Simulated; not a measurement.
A starting guess for CoSi₂:

```
CELL_PARAMETERS angstrom
      0.00000     2.75914     2.75914
      2.75914     0.00000     2.75914
      2.75914     2.75914     0.00000
ATOMIC_POSITIONS crystal
  Co 0.00000 0.00000 0.00000
  Si 0.25000 0.25000 0.25000
  Si 0.75000 0.75000 0.75000
```
Starting moments (μB, in the order of the atoms Co Si Si): 3.0 0.0 0.0.

Problem. What pressure does the unnamed program at the PBE level (PAW) find here?

Solution. -12.7 GPa.

Problem. Cell and atoms are relaxed under the start's symmetry. What changes?

Solution. The volume shrinks by 8.4 % and the energy changes by -51 meV/atom; space group Fm-3m. Structure at the end of this first relaxation, on a coarse k-mesh:
```
CELL_PARAMETERS angstrom
      0.00000     2.67989     2.67989
      2.67989     0.00000     2.67989
      2.67989     2.67989     0.00000
ATOMIC_POSITIONS crystal
  Co 0.00000 0.00000 0.00000
  Si 0.25000 0.25000 0.25000
  Si 0.75000 0.75000 0.75000
```

The cell was relaxed with PBE under the symmetry of its start. The workflow began spin-polarised and lost its moments.

Potentials: the later of the program's two PAW sets.
